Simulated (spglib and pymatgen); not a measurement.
Space group P4/nmm, origin choice 1 (No. 129); a = b = 3.7003 Å, c = 8.2128 Å, α = β = γ = 90.00°

```
atom  site  symmetry       x       y       z
----  ----  --------  ------  ------  ------
Hf      2c       4mm  0.5000  0.0000  0.2603
Ge      2a      -4m2  0.0000  0.0000  0.0000
Se      2c       4mm  0.0000  0.5000  0.3784
```

Task: Describe the stacking of atomic layers parallel to (100) and the surface mesh of an ideal cut.

Result: Surface mesh 3.700 Å × 8.213 Å, angle 90.0°, area 30.39 Å². The stacking repeats (up to a lateral shift) every 3.700 Å. Layers (atoms within 0.1 Å grouped), per mesh:

| layer | height (Å) | atoms | gap to next (Å) |
|---|---|---|---|
| 1 | 0.00 | Ge Hf Se | 1.85 |
| 2 | 1.85 | Ge Hf Se | 1.85 |

Structure: Materials Project mp-7917, relaxed with DFT. Analysis: spglib and pymatgen, 0.01 Å.
